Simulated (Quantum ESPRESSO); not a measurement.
Field gradients of KNaMg$_{2}$F$_{6}$ from PBE PAW (JTH datasets; density from pw.x of a modified build of Quantum ESPRESSO, gradients reconstructed from it by a script), 30 Ha, k-mesh 6×6×3 through Γ:

```xyz
10
Lattice="4.0477 0.0000 0.0000 0.0000 4.0477 0.0000 0.0000 0.0000 7.8350" Properties=species:S:1:pos:R:3 pbc="T T T"
K      2.0238     2.0238     3.9175
Na     2.0238     2.0238     0.0000
Mg     0.0000     0.0000     1.9347
Mg     0.0000     0.0000     5.9002
F      2.0238     0.0000     1.9040
F      2.0238     0.0000     5.9310
F      0.0000     2.0238     1.9040
F      0.0000     2.0238     5.9310
F      0.0000     0.0000     0.0000
F      0.0000     0.0000     3.9175
```
The cell was made here from a computed Materials Project entry: strained by -2 % along the unique axis and by +1 % across it, atoms relaxed (PBE without dispersion, pw.x of Quantum ESPRESSO, symmetry kept). The parent is KNaMg2F6 in P4/mmm; whether this form has been observed was not checked. Stability against distortions was not tested.

Vzz is the sum of three terms, each taken along its main axis: the smooth valence density, the ions (nucleus and frozen core) with the augmentation charges of all other spheres, and the all-electron minus smooth density in the atom's own sphere. The split hangs on the datasets.  Cores are frozen. Against all-electron runs on small test molecules, this scheme's |Vzz| missed by −6 to +4 % (−29 % in KF) on F. Mg had no test against all-electron runs.

```json
[
 {"site": "Mg (atoms 3, 4)", "smooth valence density": "-0.052", "ions and other spheres": "0.048", "own sphere": "?", "Vzz (a.u.)": "?"},
 {"site": "F1 (atoms 5, 6, 7, 8)", "smooth valence density": "-0.147", "ions and other spheres": "0.226", "own sphere": "?", "Vzz (a.u.)": "?"},
 {"site": "F2 (atom 9)", "smooth valence density": "-0.233", "ions and other spheres": "0.310", "own sphere": "?", "Vzz (a.u.)": "?"},
 {"site": "F3 (atom 10)", "smooth valence density": "-0.114", "ions and other spheres": "0.200", "own sphere": "?", "Vzz (a.u.)": "?"}
]
```

What belongs in the gaps?


- Mg (atoms 3, 4), own sphere: -0.085
- Mg (atoms 3, 4), Vzz (a.u.): -0.089
- F1 (atoms 5, 6, 7, 8), own sphere: 0.352
- F1 (atoms 5, 6, 7, 8), Vzz (a.u.): 0.430
- F2 (atom 9), own sphere: 0.300
- F2 (atom 9), Vzz (a.u.): 0.377
- F3 (atom 10), own sphere: 0.380
- F3 (atom 10), Vzz (a.u.): 0.466
